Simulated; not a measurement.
GaP (CsCl type, Pm-3m) under volume change, the unnamed program at the PBEsol level (PAW), scaled uniformly.

```
V (Å³/atom)  E − E(relaxed) (meV/atom)  P (GPa)
-----------  -------------------------  -------
14.388                            41.2    10.08
14.862                            17.2     6.20
15.337                             ___      ___
15.811                             0.0    -0.01
16.285                             3.5    -2.29
16.760                             ___      ___
17.234                            28.5    -5.94
```

**Question.** Some entries are withheld; supply them.

**Answer.** 
- 15.337, E − E(relaxed) (meV/atom): 4.0
- 15.337, P (GPa): 2.80
- 16.760, E − E(relaxed) (meV/atom): 13.3
- 16.760, P (GPa): -4.27

**Question.** What does a third-order Birch–Murnaghan fit give for V₀, B₀ and B′?

**Answer.** V₀ = 15.82 Å³/atom, B₀ = 84.9 GPa, B′ = 4.8.

A made-up cell: these elements were put on the sites of a structure type; neither database checked (COD, Materials Project) lists it. It is not the phase usual at ambient conditions (space group No. 216). The PBEsol relaxation kept the symmetry of its start. At this level the phase is mechanically unstable. Spin–orbit coupling is left out wherever it is not named.

Potentials: the earlier of the program's two PAW sets. The files were generated under PBE; for other functionals the program regenerates the frozen cores, and for LDA and PBEsol the local potential too.
